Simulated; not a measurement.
Pb:
```
Pb
1.0
    1.71439     0.98980     6.10439
   -1.71439     0.98980     6.10439
    0.00000    -1.97961     6.10439
Pb
2
Cartesian
  0.00000   0.00000   1.66272
  0.00000   0.00000  16.65046
```

Relaxed with PBEsol. Special points in fractions of this cell's reciprocal vectors: Γ (0.000, 0.000, 0.000); T (0.500, 0.500, 0.500); H2 (0.816, 0.184, 0.500); H0 (0.500, -0.184, 0.184); L (0.500, 0.000, 0.000); S0 (0.342, -0.342, 0.000); S2 (0.658, 0.000, 0.342); F (0.500, 0.000, 0.500).

### Question
List the band energies nearest the Fermi level at these points for plane-wave PAW PBEsol.

### Answer
In eV from the Fermi level; about four levels below and three above (degenerate sets whole), none deeper than 8.9 eV; points with the same levels are listed once.

```
k                     below           above
--  -----------------------  --------------
Γ               -8.68 -4.26  5.99 6.97 6.97
T                     -0.50  0.36 6.12 6.12
H2  -2.26 -2.20 -1.11 -0.15  1.94 4.07 6.16
L   -8.24 -6.59 -3.73 -2.61  0.12 3.29 3.36
S0  -6.62 -2.30 -1.85 -1.64  0.03 1.66 4.28
F   -7.61 -7.53 -3.36 -3.05  1.79 2.59 2.76
```

Space group R-3m. The workflow started from an entry of the Crystallography Open Database (COD), which files this formula under 3 space groups. It is not the phase usual at ambient conditions (space group No. 225). The PBEsol relaxation kept the symmetry of its start; whether a distortion lowers the energy is not shown. The volume moved by -70 % from the start of the relaxation. So large a collapse means that the filed cell is not a structure of pure lead as listed (atoms are probably missing from it), and the relaxed cell is a hypothetical form of lead. Spin–orbit coupling is left out wherever it is not named.

Potentials: the later of the program's two PAW sets.
